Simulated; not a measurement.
## Ac₂S (antiCdI2 structure)

The computed numbers are results of PBEsol, scalar-relativistic (no spin polarisation) in a plane-wave PAW code at 600 eV, 8×8×4 k-mesh, Gaussian smearing of 0.05 eV. The datasets are the program's generated set soft_2.

```
Ac S
1.0
     4.15663    0.00000    0.00000
    -2.07831    3.59975    0.00000
     0.00000    0.00000    7.11160
Ac S
2 1
Direct
  0.33333 0.66667 0.25122
  0.66667 0.33333 0.74878
  0.00000 0.00000 0.00000
```

This is a trial structure made by placing the elements on a prototype's sites, so it needn't be the stable form.

Cell and atoms are those of this level's equilibrium.

The cell has space group P-3m1 (read at 0.01 Å). In it the stress is -0.02, -0.02, -0.02, 0.00, 0.00, 0.00 GPa and the largest force component 0.010 eV/Å. Each change below starts from this cell, without further relaxation. Stress is in GPa, positive in compression, in the order xx, yy, zz, yz, xz, xy; energies are counted from the cell above and are free energies with the smearing's entropy, which match forces and stress in a metal.

Q: One atom was moved along a Cartesian axis, and these forces appeared. Which atom, and about how far?
```tsv
atom	Fx (eV/Å)	Fy	Fz
Ac1	0.000	0.246	0.018
Ac2	0.000	0.221	-0.016
S3	0.000	-0.467	-0.002
```

A: Atom 3 (S) is moved by 0.08 Å along y; the energy changes by 18.7 meV per cell.

Q: A single strain component, atoms carried along, gave the stress 0.26, 0.81, 0.35, 0.14, 0.00, 0.00. Which component, and about how large?

A: An engineering strain of -1 % in yy; the energy changes by 2.6 meV per cell.

 Scalar-relativistic only: spin–orbit splittings of the heavy atoms' levels are missing.

Timing: 3 timed runs behind this (PBEsol single point; inputs of 3 atoms) took 7.7 to 21 s of wall time each, on 4 threads (processor not recorded). The program was a development build.
